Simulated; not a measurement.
AlPd:
```cif
data_AlPd
_chemical_formula_sum 'Pd1 Al1'
_space_group_name_H-M_alt 'P 1'
_space_group_IT_number 1
_cell_length_a 3.04171
_cell_length_b 3.04171
_cell_length_c 3.04171
_cell_angle_alpha 90.000
_cell_angle_beta 90.000
_cell_angle_gamma 90.000
loop_
_space_group_symop_operation_xyz
  'x, y, z'
loop_
_atom_site_label
_atom_site_type_symbol
_atom_site_fract_x
_atom_site_fract_y
_atom_site_fract_z
_atom_site_occupancy
Pd1 Pd 0.00000 0.00000 0.00000 1
Al1 Al 0.50000 0.50000 0.50000 1
```

Relaxed with DFT-PBEsol with PAW potentials. Indices refer to the conventional cell of Pm-3m, a = b = c = 3.0417 Å, α = β = γ = 90.00°.

**Question.** Simulate the powder diffraction pattern (neutron, λ = 1.5401 Å; lines above 1 %) up to 2θ = 90°.

**Answer.** Simulated powder pattern, neutron, λ = 1.5401 Å (kinematic, ideal powder, no thermal factors, coherent scattering alone; the 30 strongest lines at most, above 1 %, up to 2θ = 90°):

| 2θ (°) | d (Å) | I/Imax (%) | hkl |
|---|---|---|---|
| 29.33 | 3.042 | 6.7 | (100) |
| 41.96 | 2.151 | 100 | (110) |
| 52.02 | 1.756 | 3.2 | (111) |
| 60.84 | 1.521 | 27 | (200) |
| 68.96 | 1.360 | 6.3 | (210) |
| 76.65 | 1.242 | 79 | (211) |

The start of the workflow was typed in or built on a structure type; the Crystallography Open Database copy checked does not list it. Its standing as an ambient phase is unchecked. The cell was relaxed with PBEsol under the symmetry of its start; its stability against distortions is not shown here. The run is not spin-polarised.

Potentials: the earlier of the program's two PAW sets. The files were generated under PBE; for other functionals the program regenerates the frozen cores, and for LDA and PBEsol the local potential too.
